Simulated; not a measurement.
Mo2WS6 and its competing phases

Theory: DFT PBE, scalar-relativistic, plane waves, PAW. All cells share a 420 eV cutoff and Γ-centred k meshes spaced at most about 0.3 Å⁻¹ (about 0.25 or finer for metals, 2π included). No spin polarisation.

Formation energies are uncorrected and refer to the elements' standard structures at the same level.

Temperature and zero-point effects are left out. Weakly bound directions are ill-defined at this level, which has no dispersion term (Mo2WS6 C2/m, MoS2 P6_3/mmc, WS2 P6_3/mmc). Spin–orbit coupling, which can matter for W, is left out. The reference form of S is held partly by dispersion forces, which this level lacks.

The competitors are the elements and 10 reference phases of this chemical system (from databases or known types, among them Mo2S3, Mo3S4, MoS, MoS2, MoW, MoW2S6, MoWS4, WS), relaxed at the same level; some compounds that the Crystallography Open Database lists (Mo15S19) aren't among them, so the margin is a lower bound.

The candidate was reached from: Mo/W ordered on a cell of MoS2.

```xyz
9
Lattice="2.7926 -4.9103 0.0000 2.7926 4.9103 0.0000 -1.7125 0.0000 7.1334" Properties=species:S:1:pos:R:3 pbc="T T T"
Mo    2.7926    2.9945    0.0000
Mo    2.7926   -2.9945    0.0000
W     2.7926    0.0000    0.0000
S     3.7603    1.5903    1.6060
S     3.7603   -1.5903    1.6060
S     0.8887    0.0000    1.4082
S     0.1125    1.5903    5.5274
S     0.1125   -1.5903    5.5274
S     2.9841    0.0000    5.7252
```

The lowest competing mixture at this composition:

```json
{"phase": "MoS2", "space group": "P6_3/mmc (No. 194)", "source": "Materials Project", "share of atoms": "0.6667", "ΔE_f (eV/atom)": "-0.893"}
{"phase": "WS2", "space group": "P6_3/mmc (No. 194)", "source": "Materials Project", "share of atoms": "0.3333", "ΔE_f (eV/atom)": "-0.833"}
```

Question: What are the hull's energy here, the candidate's formation energy and its margin?

Answer: The hull lies at -0.873 eV/atom, the weighted sum of the last column. The candidate has -0.654 eV/atom, which is at least 0.22 eV/atom above it. The candidate matches no cell in the subsets of the Crystallography Open Database and the Materials Project at hand. A phase this far over the hull is unlikely to be made. Shaken at random and relaxed again it fell by 37 meV/atom, so it probably isn't a firm minimum.
